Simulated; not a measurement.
CsCl (CsCl type, Pm-3m) under volume change, r²SCAN (plane waves, PAW), scaled uniformly.

```
V (Å³/atom)  E − E(relaxed) (meV/atom)  P (GPa)  gap on the k-mesh (eV)
-----------  -------------------------  -------  ----------------------
32.291                            19.9     2.20                    5.81
33.355                             8.3     1.33                    5.85
34.420                             ___      ___                     ___
35.484                             0.0     0.00                    5.91
36.549                             1.7    -0.50                    5.86
37.613                             ___      ___                     ___
38.678                            13.7    -1.26                    5.60
```

Problem. Complete the blanks.

Solution. 
- 34.420, E − E(relaxed) (meV/atom): 1.9
- 34.420, P (GPa): 0.60
- 34.420, gap on the k-mesh (eV): 5.88
- 37.613, E − E(relaxed) (meV/atom): 6.5
- 37.613, P (GPa): -0.92
- 37.613, gap on the k-mesh (eV): 5.73

Problem. What does a third-order Birch–Murnaghan fit give for V₀, B₀ and B′?

Solution. V₀ = 35.48 Å³/atom, B₀ = 18.3 GPa, B′ = 5.2.

Symmetry was held in the r²SCAN relaxation. Scalar-relativistic: spin–orbit coupling is off unless named, which matters more the heavier the elements.

Potentials: the earlier of the program's two PAW sets. The files were generated under PBE; for other functionals the program regenerates the frozen cores, and for LDA and PBEsol the local potential too.
